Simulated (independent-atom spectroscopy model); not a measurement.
**X-ray reflectivity of Nb₂O₅ / GaAs**

Simulated: specular X-ray reflectivity by Parratt recursion with Névot-Croce roughness and Henke factors; no beam divergence or background; θ is the grazing angle of incidence, not 2θ. Photon energy 6930.3 eV; layers from the top.

| layer | density (g/cm³) | thickness (nm) | roughness of its top (nm) |
| --- | --- | --- | --- |
| Nb₂O₅ | 4.01 | 3.24 | 0.75 |
| GaAs | 5.32 | substrate | 0.6 |

```
θ (°)  log₁₀ R
  0.1    -0.01
 0.15    -0.02
  0.2    -0.03
 0.25    -0.04
  0.3    -0.07
 0.35    -0.15
  0.4    -0.92
 0.45    -1.39
  0.5    -1.76
 0.55    -2.06
  0.6    -2.34
 0.65    -2.60
  0.7    -2.83
 0.75    -3.03
  0.8    -3.21
 0.85    -3.36
  0.9    -3.48
 0.95    -3.58
    1    -3.66
 1.05    -3.73
  1.1    -3.80
 1.15    -3.86
  1.2    -3.92
 1.25    -3.99
  1.3    -4.06
 1.35    -4.14
  1.4    -4.22
 1.45    -4.31
  1.5    -4.40
 1.55    -4.50
  1.6    -4.61
 1.65    -4.72
  1.7    -4.84
 1.75    -4.97
  1.8    -5.10
 1.85    -5.25
  1.9    -5.40
 1.95    -5.57
    2    -5.74
 2.05    -5.93
  2.1    -6.14
 2.15    -6.36
  2.2    -6.60
 2.25    -6.85
  2.3    -7.12
 2.35    -7.36
  2.4    -7.53
 2.45    -7.58
  2.5    -7.56
 2.55    -7.52
  2.6    -7.48
 2.65    -7.47
  2.7    -7.47
 2.75    -7.49
  2.8    -7.53
 2.85    -7.58
  2.9    -7.64
 2.95    -7.72
    3    -7.81
 3.05    -7.90
```

The reflectivity stays below one half from 0.4° on. Away from its ends the grid shows 1 minimum deeper than 0.02 in log₁₀ R, and log₁₀ R is -7.9 at 3.05°.
